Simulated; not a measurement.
Mg₄Te₃S:
```cif
data_Mg4STe3
_chemical_formula_sum 'Mg4 Te3 S1'
_space_group_name_H-M_alt 'Pmm2'
_space_group_IT_number 25
_space_group_name_Hall 'P 2 -2'
_cell_length_a 4.41227
_cell_length_b 8.89225
_cell_length_c 6.16680
_cell_angle_alpha 90.000
_cell_angle_beta 90.000
_cell_angle_gamma 90.000
loop_
_atom_site_label
_atom_site_type_symbol
_atom_site_symmetry_multiplicity
_atom_site_Wyckoff_symbol
_atom_site_fract_x
_atom_site_fract_y
_atom_site_fract_z
_atom_site_occupancy
Mg1 Mg 2 g 0.00000 0.27397 0.98137 1
Mg2 Mg 1 c 0.50000 0.00000 0.48443 1
Mg3 Mg 1 d 0.50000 0.50000 0.54743 1
Te1 Te 2 h 0.50000 0.26477 0.25124 1
Te2 Te 1 a 0.00000 0.00000 0.75548 1
S1 S 1 b 0.00000 0.50000 0.74743 1
```

Relaxed at zero pressure with PBEsol (plane waves, PAW).

Problem. The volume is lowered by 6 % and shape and atoms relax at that volume. What pressure results, and how do the axes share the change?

Solution. 2.8 GPa; a -1.7 %, b -1.5 %, c -2.9 %; the energy rises by 15 meV/atom.

Problem. The gap sampled on the k-mesh is 1.76 eV before. And after?

Solution. 1.81 eV.

Problem. Give the new structure.

Solution. 
Space group Pmm2 (No. 25); a = 4.3375 Å, b = 8.7564 Å, c = 5.9882 Å, α = β = γ = 90.00°

| atom | site | symmetry | x | y | z |
|---|---|---|---|---|---|
| Mg | 2g | m.. | 0.0000 | 0.2738 | 0.9801 |
| Mg | 1c | mm2 | 0.5000 | 0.0000 | 0.4822 |
| Mg | 1d | mm2 | 0.5000 | 0.5000 | 0.5510 |
| Te | 2h | m.. | 0.5000 | 0.2658 | 0.2518 |
| Te | 1a | mm2 | 0.0000 | 0.0000 | 0.7571 |
| S | 1b | mm2 | 0.0000 | 0.5000 | 0.7457 |

The phase is kept; no other phase was compared at this pressure.

The workflow started from a Materials Project entry (that database holds measured and hypothetical structures alike); the Crystallography Open Database copy checked does not list it. Its standing as an ambient phase is unchecked. Symmetry was held in the PBEsol relaxation; of distortions, only those at the zone centre were tested. Spin–orbit coupling is left out wherever it is not named.

Potentials: the later of the program's two PAW sets.
